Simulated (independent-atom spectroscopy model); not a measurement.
## CaP₂H₂O₇: microprobe k-ratios

Material: CaP₂H₂O₇, density 2.419 g/cm³ (from a DFT-relaxed cell). Simulated microprobe data: single-scattering Monte Carlo (8000 tracks, Dirac elastic cross sections, Joy-Luo stopping), k-ratios against notional pure-element standards, absorption on the way out, no fluorescence or Coster-Kronig feeding. H to Be give no line. Absorption of lines under 1 keV comes from tables that are poor there, so their k-ratios are uncertain by tens of per cent; lines near an edge of the matrix are ill-defined too.

Beam 15 keV at normal incidence, take-off angle 40°.

| line | mass share (%) | k-ratio | k / mass fraction | escaping fraction | mean depth (nm) |
| --- | --- | --- | --- | --- | --- |
| Ca Kα | 18.6 | 0.165 | 0.89 | 0.93 | 660 |
| P Kα | 28.7 | 0.244 | 0.85 | 0.85 | 740 |
| O Kα | 51.8 | 0.170 | 0.33 | 0.21 | 830 |

Run: 0.59 s of CPU time on 1 thread of Intel(R) Xeon(R) Processor @ 2.60GHz (shared host), peak memory 0.87 GiB. The time includes the standards where they had not yet been cached.
